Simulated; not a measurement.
FeCo:
```yaml
crystal:
  lattice:
    - [2.83842, 0.00000, 0.00000]
    - [0.00000, 2.83842, 0.00000]
    - [0.00000, 0.00000, 2.83842]
  atoms:
    - { symbol: Fe, position: [0.00000, 0.00000, 0.00000], spin: 3.1 }
    - { symbol: Co, position: [0.50000, 0.50000, 0.50000], spin: 1.9 }
```

Relaxed with r²SCAN. Special points in fractions of this cell's reciprocal vectors: Γ (0.000, 0.000, 0.000); X (0.000, 0.500, 0.000); M (0.500, 0.500, 0.000); R (0.500, 0.500, 0.500).

Question: List the band energies nearest the Fermi level at these points for the unnamed program at the r²SCAN level (PAW).

Answer: In eV from the Fermi level; about four levels below and three above (degenerate sets whole), none deeper than 8.9 eV; … stands for higher levels left out; points with the same levels are listed once.

```json
[
 {"k": "Γ ↑", "below": "-3.00 -3.00 -1.72 -1.72 -1.72", "above": "9.12 9.12 9.12"},
 {"k": "X ↑", "below": "-3.16 -2.61 -1.58 -1.48", "above": "16.11 16.11 …"},
 {"k": "M ↑", "below": "-1.48 -1.48 -0.43 -0.43", "above": "5.77 6.02 …"},
 {"k": "R ↑", "below": "-2.86 -2.86 -2.78 -2.78", "above": "…"},
 {"k": "Γ ↓", "below": "-3.55 -3.55 -1.28 -1.28 -1.28", "above": "1.47 1.47 1.74 1.74 1.74"},
 {"k": "X ↓", "below": "-0.97 -0.53 -0.18 -0.18", "above": "0.94 1.91 2.59"},
 {"k": "M ↓", "below": "-2.52 -2.52 -0.89 -0.89", "above": "1.13 1.17 1.42"},
 {"k": "R ↓", "below": "-3.12 -3.12 -3.12 -2.54 -2.54 -2.54", "above": "1.46 1.46 2.10 2.10"}
]
```

Space group Pm-3m (CsCl type). Symmetry was held in the r²SCAN relaxation. The final state is ferromagnetic, chosen from 5 collinear starts compared on coarse meshes (ties went to the first, and starts can fall back to one state), not a proven ground state. Textbook magnetic order: ferromagnetic. Other orbital occupations within this spin state were not tried.

Potentials: the later of the program's two PAW sets.
